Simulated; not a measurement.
A run. Input:

Input:
```yaml
crystal:
  lattice:
    - [0.0, 2.7095961115, 2.7095961115]
    - [2.7095961115, 0.0, 2.7095961115]
    - [2.7095961115, 2.7095961115, 0.0]
  atoms:
    - { symbol: K, position: [0.0, 0.0, 0.0] }
    - { symbol: F, position: [0.5, 0.5, 0.5] }
kpoints:
  mp_grid: { grid: [9, 9, 9] }
basis: { xc_grid: 2 }
hamiltonian:
  xc: pbe
  pseudopotentials: { kind: paw }
scf:
  occupations: { method: gaussian, width: 0.01 }
relax:
  f_tol: 0.01
  max_steps: 60
  cell: { stress_tol: 0.015 }
output: { eigenvalues: true }
```

Output (shortened):

```
Pseudopotential: K, paw, valence charge 9
Pseudopotential: F, paw, valence charge 7
Functional definition: PBE
Crystal: 2 atoms, lattice volume = 39.787 Å³
Basis set: ecut = 420 eV, 749 PW (Γ), exchange–correlation on 54×54×54 points (8 copies of the dense FFT grid, shifted against one another)
Bands: 12, of which v1, the nominal top of the filled ones, is band 8 counted from 1 (7 counted from 0)
Symmetry: 48 space group operations
Space group: Fm-3m (ITA 225), of the structure as read, at distance tolerance 3.4e-5 Å
k-points: 35 of 729
SCF iter   1: F=—  HF=-2348.802979 eV  |F-HF|=—  |Δ(HF+E_count)|=         —  Δρ=6.22e-4  dr2=7.36e-5  ethr=1.77e-3  ⟨swp⟩=6.4  Hψ=2791  notcnv=0
preconditioner: auto → none
SCF iter   2: F=—  HF=-2348.802947 eV  |F-HF|=—  |Δ(HF+E_count)|=   3.15e-5  Δρ=9.38e-4  dr2=2.67e-4  ethr=4.60e-7  ⟨swp⟩=2.3  Hψ=1120  notcnv=0
SCF iter   3: F=—  HF=-2348.802903 eV  |F-HF|=—  |Δ(HF+E_count)|=   4.42e-5  Δρ=3.69e-4  dr2=4.65e-5  ethr=4.60e-7  ⟨swp⟩=2.0  Hψ=680  notcnv=0
SCF iter   4: F=—  HF=-2348.802927 eV  |F-HF|=—  |Δ(HF+E_count)|=   2.43e-5  Δρ=2.12e-4  dr2=1.24e-5  ethr=2.91e-7  ⟨swp⟩=2.0  Hψ=750  notcnv=0
SCF iter   5: F=—  HF=-2348.802927 eV  |F-HF|=—  |Δ(HF+E_count)|=   3.04e-7  Δρ=1.34e-4  dr2=5.34e-6  ethr=7.76e-8  ⟨swp⟩=1.0  Hψ=420  notcnv=0
SCF iter   6: F=—  HF=-2348.802927 eV  |F-HF|=—  |Δ(HF+E_count)|=   8.74e-7  Δρ=6.70e-5  dr2=1.38e-6  ethr=3.34e-8  ⟨swp⟩=1.0  Hψ=420  notcnv=0
SCF iter   7: F=-2348.802926 eV  HF=-2348.802926 eV  |F-HF|=4.94e-8  |Δ(HF+E_count)|=   3.22e-7  Δρ=1.35e-5  dr2=5.80e-8  ethr=6.25e-10  ⟨swp⟩=3.0  Hψ=1515  notcnv=0
SCF 1 converged in 7 iterations: F = -2348.802926 eV  dr2 = 5.80e-8
relax step   1: F+E_penalty+E_count = -2348.80292620 eV  Δ(F+E_penalty+E_count) = +0.000e0 eV  max|allowed force component| = 0.0 eV/Å  Δτ_max = 0.0000 Å  P = +0.026 GPa  Ω = 39.787 Å³  (7 SCF iters, dr2 threshold 1.00e-7 eV, accepted)
Crystal: 2 atoms, lattice volume = 39.822 Å³
iter 1 solved again at ethr=1.67e-8 eV; its pass at ethr=3.10e-3 eV (dr2=2.68e-6 eV) is discarded
SCF iter   1: F=—  HF=-2348.802878 eV  |F-HF|=—  |Δ(HF+E_count)|=         —  Δρ=8.31e-5  dr2=3.23e-6  ethr=1.67e-8  ⟨swp⟩=2.2  Hψ=2842  notcnv=0
preconditioner: auto → none
SCF iter   2: F=—  HF=-2348.802865 eV  |F-HF|=—  |Δ(HF+E_count)|=   1.33e-5  Δρ=8.38e-5  dr2=1.38e-6  ethr=1.67e-8  ⟨swp⟩=2.0  Hψ=665  notcnv=0
SCF iter   3: F=—  HF=-2348.802865 eV  |F-HF|=—  |Δ(HF+E_count)|=   5.85e-7  Δρ=1.65e-5  dr2=5.02e-8  ethr=8.65e-9  ⟨swp⟩=2.0  Hψ=525  notcnv=0
SCF iter   4: F=-2348.802865 eV  HF=-2348.802865 eV  |F-HF|=1.19e-9  |Δ(HF+E_count)|=   4.18e-9  Δρ=2.31e-6  dr2=1.09e-9  ethr=1.02e-11  ⟨swp⟩=2.9  Hψ=1565  notcnv=0
SCF 2 converged in 4 iterations: F = -2348.802865 eV  dr2 = 1.09e-9
relax step   2: F+E_penalty+E_count = -2348.80286535 eV  Δ(F+E_penalty+E_count) = +6.085e-5 eV  max|allowed force component| = 0.0 eV/Å  Δτ_max = 0.0000 Å  P = -0.002 GPa  Ω = 39.822 Å³  energy of the carried Pulay correction = -6.347e-5 eV  (4 SCF iters, dr2 …
Crystal: 2 atoms, lattice volume = 39.822 Å³
iter 1 solved again at ethr=1.33e-6 eV; its pass at ethr=3.10e-3 eV (dr2=2.14e-4 eV) is discarded
SCF iter   1: F=—  HF=-2348.802995 eV  |F-HF|=—  |Δ(HF+E_count)|=         —  Δρ=1.33e-5  dr2=2.07e-8  ethr=1.33e-6  ⟨swp⟩=2.3  Hψ=3731  notcnv=0
preconditioner: auto → none
SCF iter   2: F=—  HF=-2348.802982 eV  |F-HF|=—  |Δ(HF+E_count)|=   1.24e-5  Δρ=1.00e-5  dr2=2.93e-8  ethr=1.29e-10  ⟨swp⟩=3.0  Hψ=809  notcnv=0
SCF iter   3: F=—  HF=-2348.802982 eV  |F-HF|=—  |Δ(HF+E_count)|=   5.91e-9  Δρ=3.33e-6  dr2=1.43e-9  ethr=1.29e-10  ⟨swp⟩=2.0  Hψ=525  notcnv=0
SCF iter   4: F=—  HF=-2348.802982 eV  |F-HF|=—  |Δ(HF+E_count)|=   1.26e-9  Δρ=1.20e-6  dr2=5.25e-10  ethr=8.91e-12  ⟨swp⟩=2.0  Hψ=700  notcnv=0
SCF iter   5: F=—  HF=-2348.802982 eV  |F-HF|=—  |Δ(HF+E_count)|=  1.23e-10  Δρ=6.15e-7  dr2=1.25e-10  ethr=3.28e-12  ⟨swp⟩=2.5  Hψ=555  notcnv=0
SCF iter   6: F=—  HF=-2348.802982 eV  |F-HF|=—  |Δ(HF+E_count)|=  1.91e-11  Δρ=1.47e-7  dr2=6.61e-12  ethr=1.00e-12  ⟨swp⟩=2.6  Hψ=654  notcnv=0
SCF iter   7: F=-2348.802982 eV  HF=-2348.802982 eV  |F-HF|=4.55e-13  |Δ(HF+E_count)|=  2.27e-12  Δρ=3.73e-8  dr2=4.05e-13  ethr=1.00e-12  ⟨swp⟩=4.9  Hψ=1472  notcnv=0
SCF 3 converged in 7 iterations: F = -2348.802982 eV  dr2 = 4.05e-13
relax step   3: F+E_penalty+E_count = -2348.80298217 eV  Δ(F+E_penalty+E_count) = -1.168e-4 eV  max|allowed force component| = 0.0 eV/Å  Δτ_max = 0.0000 Å  P = +0.002 GPa  Ω = 39.822 Å³  stress off target by 1.88e-3 GPa  SCF on the basis re-selected at this …
basis re-selected at this cell: Δ(F+E_penalty+E_count) = -1.168e-4 eV, ΔP = +0.004 GPa vs the last step
the relaxation is at rest under the 48 symmetry operations that the run kept from its start: a minimum is not shown …
SCF converged after 7 iterations
Free energy (F): -2348.802982 eV
Harris-Foulkes:  -2348.802982 eV  (|F-HF|=4.55e-13)
Internal energy: -2348.802982 eV  (E = F + TS)
E sigma→0 (E₀):  -2348.802982 eV
Fermi energy:    4.152891 eV
--- Per-component energies (eV) ---
  E_band       = -130.696030
  E_kinetic    = 461.762142
  E_local      = -1133.154425  (includes V_loc(G=0)·N_el)
  E_nonlocal   = 85.889130
  E_hartree    = 409.137121
  E_xc         = -216.303275
  E_vxc        = -268.855925  (∫ρ·V_xc dr)
  E_paw        = -982.117894  (= ΣΔE_a)
  E_vpaw       = -94.613239  (= ΣTr[D̂ρ^β])
  E_aug_tail   = 0.002057  (compensation charges beyond the density's cutoff)
  E_ewald      = -974.017838
  E_smearing   =  0.000000  (= −TS)
  E_closure    =  0.000000  (closes the sum)
  Σ components = -2348.802982   (vs F -2348.802982, Δ=0.00e0)
  [band-id]    e_kinetic+e_local+e_nonlocal+2·e_hartree+e_vxc+e_vpaw+e_augmentation_tail = -130.696019   (vs E_band -130.696030, Δ=1.08e-5)
--- Forces (eV/Å), atoms counted from 1 ---
  atom   1  K      0.00000000     0.00000000     0.00000000
  atom   2  F      0.00000000     0.00000000     0.00000000
  max |Σ_I F_I| component: 0.0 eV/Å
--- Stress (GPa, compression-positive) ---
        0.001880       0.000000       0.000000
        0.000000       0.001880       0.000000
        0.000000       0.000000       0.001880
  P = ⅓ Tr σ = 0.0019 GPa (0.019 kbar)
--- Band table (eV; the first three rows and the last of 35) ---
  k-point 0: bands = ["-25.0737", "-17.4588", "-8.3534", "-8.3534", "-8.3534", "1.1725", "1.1725", "1.1725", "7.1333", "11.7248", "11.7248", "11.7248"]
  k-point 1: bands = ["-25.0647", "-17.4666", "-8.3831", "-8.3574", "-8.3574", "1.0661", "1.1340", "1.1340", "7.4654", "11.5249", "11.8813", "11.8813"]
  k-point 2: bands = ["-25.0420", "-17.4865", "-8.4580", "-8.3676", "-8.3676", "0.8261", "1.0393", "1.0393", "8.3328", "11.1885", "12.2854", "12.2854"]
  k-point 34: bands = ["-24.9785", "-17.4892", "-8.6973", "-8.6560", "-8.4359", "0.7917", "0.9657", "1.0145", "10.5271", "10.9490", "12.1600", "14.2548"]
--- Relaxed structure (2 steps of the walk, 2 accepted, 1 SCFs on fresh bases) ---
  F+E_penalty+E_count = -2348.80298217 eV   max|allowed force component| = 0.0 eV/Å   (the final SCF, on the basis selected at the relaxed cell)
  cell:  # Å, volume = 39.8215 Å³
    - [0.0, 2.710374685236235, 2.710374685236235]
    - [2.710374685236235, 0.0, 2.710374685236235]
    - [2.710374685236235, 2.710374685236235, 0.0]
  atoms:
    - { symbol: K, position: [0.0, 0.0, 0.0] }
    - { symbol: F, position: [0.5, 0.5, 0.5] }
```

Cost: roughly 2.1 core-seconds on shared cores.

The cell was relaxed with PBE under the symmetry of its start.

Potentials: the later of the program's two PAW sets.

The program is a plane-wave DFT code.
